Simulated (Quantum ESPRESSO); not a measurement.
Ge3Si4, a curve over strain

A calculation, not a measurement. The program is pw.x of Quantum ESPRESSO 7.5 (plane-wave density functional theory). The cell is made up: 7 atoms on a zincblende/diamond lattice with one site empty, with randomly drawn elements, strain and displacements, not relaxed. PseudoDojo standard norm-conserving files (v0.5 for PBE, v0.4.1 for LDA and PBEsol) set the functional; there is no spin polarisation, spin-orbit coupling or dispersion term, and the masses in the input are unused placeholders. A spin-polarised start on this cell or one of its family kept no moment.

Seven runs add a strain to one cell (shear xy, as the tensor component); the atoms follow the cell and are not relaxed. Stress in the table is positive in tension.

Input of the run at -0.0019:

```
&control calculation='scf', pseudo_dir='./dojo.nc.sr.pbe.v0_5.standard.upf', outdir='./o', disk_io='medium', tprnfor=.true., tstress=.true. /
&system ibrav=0, nat=7, ntyp=2, nbnd=39, ecutwfc=77.98206166, nosym=.true., tot_charge=0,
 occupations='smearing', smearing='fd', degauss=0.0073498644
/
&electrons conv_thr=7.350e-09, electron_maxstep=60, /
ATOMIC_SPECIES
Ge 1.0 Ge.upf
Si 1.0 Si.upf
CELL_PARAMETERS angstrom
5.3067 -0.0027 0.0641
-0.0028 5.3931 0.0651
0.064 0.065 5.4122
ATOMIC_POSITIONS angstrom
Ge -0.0404 0.0922 0.0536
Si 0.0972 2.7007 2.7035
Ge 2.6882 0.0458 2.7137
Si 2.7653 2.609 0.0281
Si 1.4538 4.0435 4.1533
Ge 4.1008 1.4141 4.0704
Si 3.9948 4.0476 1.5013
K_POINTS automatic
6 6 6 1 1 1
```

| added strain | free energy less that of the input shown (eV) | stress xx (GPa) | stress yy (GPa) | stress zz (GPa) | stress xy (GPa) | pressure (GPa) | iterations |
| --- | --- | --- | --- | --- | --- | --- | --- |
| -0.0156 | 0.0150 | -6.40 | -4.34 | -5.16 | -1.62 | 5.30 | 10 |
| -0.0081 | -0.0004 | -6.38 | -4.29 | -5.14 | -0.43 | 5.27 | 10 |
| -0.0019 | 0.0000 | -6.39 | -4.29 | -5.15 | 0.57 | 5.28 | 10 |
| +0.0051 | 0.0155 | -6.45 | -4.33 | -5.21 | 1.69 | 5.33 | 10 |
| +0.0111 | 0.0410 | -6.52 | -4.40 | -5.28 | 2.64 | 5.40 | 11 |
| +0.0205 | 0.1040 | -6.69 | -4.57 | -5.44 | 4.14 | 5.57 | 10 |
| +0.0245 | 0.1393 | -6.79 | -4.67 | -5.53 | 4.77 | 5.67 | 10 |

A cubic fit gives a slope of stress xy against the added strain of 160 GPa at zero added strain, with the atoms clamped. Across the table the free energy follows the integral of the stress to within 0.4 meV. A rerun of one of the cells at 1347 eV and a 8 x 8 x 8 mesh moved values by no more than 0.010 eV in energy, 0.04 GPa in stress and 0.008 eV/Å in force.